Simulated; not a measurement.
# Th₃Si (antiAuCu3 structure)

Level of theory: DFT, PBEsol, scalar-relativistic, no spin polarisation; plane waves to 420 eV with PAW datasets, 8×8×8 k-mesh, Gaussian smearing of 0.05 eV; PAW files: the program's generated set soft_2.

```
Th Si
1.0
     4.71239    0.00000    0.00000
     0.00000    4.71239    0.00000
     0.00000    0.00000    4.71239
Th Si
3 1
Direct
  0.00000 0.50000 0.50000
  0.50000 0.50000 0.00000
  0.50000 0.00000 0.50000
  0.00000 0.00000 0.00000
```

This is a trial structure made by placing the elements on a prototype's sites, so it needn't be the stable form.

Cell and atoms are those of this level's equilibrium.

The cell has space group Pm-3m (read at 0.01 Å). In it the stress is -0.10, -0.10, -0.10, 0.00, 0.00, 0.00 GPa and the largest force component 0.000 eV/Å. Each change below starts from this cell, without further relaxation. Stress is in GPa, positive in compression, in the order xx, yy, zz, yz, xz, xy; energies are counted from the cell above and are free energies with the smearing's entropy, which match forces and stress in a metal.

Question: One atom was moved along a Cartesian axis, and these forces appeared. Which atom, and about how far?
```
atom  Fx (eV/Å)      Fy     Fz
 Th1      0.000   0.208  0.000
 Th2      0.000   0.208  0.000
 Th3      0.000  -0.486  0.000
 Si4      0.000   0.071  0.000
```

Answer: Atom 3 (Th) is moved by 0.05 Å along y; the energy changes by 12.2 meV per cell.

Question: What stress follows from an engineering strain of -2 % in yz, atoms carried along?

Answer: -0.11, -0.02, -0.02, 1.35, 0.00, 0.00 GPa; the energy changes by 8.8 meV per cell.
The change of the stress over the strain gives a clamped-atom stiffness of about 68 GPa for this component.
In a harmonic crystal the energy would rise by V(½Cε² − σ₀ε), with σ₀ the stress of the unstrained cell, = 8.8 meV, which matches.

For elements this heavy, spin–orbit coupling would shift levels and gaps; it isn't included here.

Time and hardware: 3 timed runs behind this (PBEsol single point; inputs of 4 atoms) needed 5 to 6.9 s of wall time each, on 4 threads (processor not recorded). The program was a development build.
